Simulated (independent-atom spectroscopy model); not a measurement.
## X-ray reflectivity of ZnO / Si

Calculated: specular X-ray reflectivity by Parratt recursion with Névot-Croce roughness and Henke factors; no beam divergence or background; θ is the grazing angle of incidence, not 2θ. Photon energy 10000 eV; layers from the top.

| layer | density (g/cm³) | thickness (nm) | roughness of its top (nm) |
| --- | --- | --- | --- |
| ZnO | 5.39 | 2.63 | 0.67 |
| Si | 2.33 | substrate | 0.26 |

```tsv
θ (°)	log₁₀ R
0.1	-0.04
0.15	-0.07
0.2	-0.71
0.25	-1.16
0.3	-1.43
0.35	-1.64
0.4	-1.83
0.45	-1.99
0.5	-2.15
0.55	-2.30
0.6	-2.45
0.65	-2.60
0.7	-2.75
0.75	-2.90
0.8	-3.06
0.85	-3.23
0.9	-3.40
0.95	-3.59
1	-3.78
1.05	-4.00
1.1	-4.23
1.15	-4.48
1.2	-4.77
1.25	-5.10
1.3	-5.46
1.35	-5.75
1.4	-5.79
1.45	-5.67
1.5	-5.53
1.55	-5.44
1.6	-5.38
1.65	-5.35
1.7	-5.34
1.75	-5.36
1.8	-5.38
1.85	-5.43
1.9	-5.48
1.95	-5.54
2	-5.60
2.05	-5.68
2.1	-5.75
2.15	-5.83
2.2	-5.92
2.25	-6.00
2.3	-6.08
2.35	-6.15
2.4	-6.23
2.45	-6.30
2.5	-6.36
2.55	-6.43
```

The reflectivity stays below one half from 0.2° on. Away from its ends the grid shows 1 minimum deeper than 0.02 in log₁₀ R, and log₁₀ R is -6.4 at 2.55°.
